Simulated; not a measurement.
## TePb2Se and its competing phases

Theory: DFT PBE, scalar-relativistic, plane waves, PAW. All cells share a 420 eV cutoff and Γ-centred k meshes spaced at most about 0.3 Å⁻¹ (2π included). No spin polarisation.

Energies over the elements count from the elements' standard structures at the same level, with no fitted energy shifts.

These are static total energies at zero pressure. These runs have no spin–orbit coupling, which can matter for Pb and Te. The reference forms of Se and Te are held partly by dispersion forces, which this level lacks.

The competitors are the elements and 5 reference phases of this chemical system (from databases or known types: PbSe, TePb, TePb2Se, TeSe, TeSe2), relaxed at the same level; other known phases may be missing.

The candidate was reached from: a relaxed cell, shaken at random and relaxed again.

```cif
data_structure
_symmetry_space_group_name_H-M 'Pm'
_symmetry_Int_Tables_number 6
_cell_length_a 4.5895
_cell_length_b 4.5119
_cell_length_c 6.4973
_cell_angle_alpha 90.000
_cell_angle_beta 90.791
_cell_angle_gamma 90.000
_cell_volume 134.53
loop_
_atom_site_label
_atom_site_type_symbol
_atom_site_symmetry_multiplicity
_atom_site_Wyckoff_symbol
_atom_site_fract_x
_atom_site_fract_y
_atom_site_fract_z
_atom_site_occupancy
Te1 Te 1 b 0.73501 0.50000 0.76259 1
Pb1 Pb 1 b 0.79493 0.50000 0.25182 1
Pb2 Pb 1 a 0.24263 0.00000 0.72045 1
Se1 Se 1 a 0.22744 0.00000 0.26513 1
```

Q: Where does it stand against these competitors?

A: Not stable. Its formation energy is -0.461 eV/atom. The lowest competing mixture at this composition is this:

| phase | space group | source | share of atoms | ΔE_f (eV/atom) |
| --- | --- | --- | --- | --- |
| PbSe | Fm-3m (No. 225) | Materials Project | 0.5000 | -0.565 |
| TePb | Fm-3m (No. 225) | textbook type | 0.5000 | -0.408 |

The mixture lies at -0.486 eV/atom, and the candidate lies 25 meV/atom above it (26 meV/atom from unrounded values). The candidate matches no cell in the subsets of the Crystallography Open Database and the Materials Project at hand. That margin is within the range where metastable phases are often made. Checks: phonons real on a 2×2×1 q mesh, imaginary between its points (to 41i cm⁻¹, which can come from the interpolation).
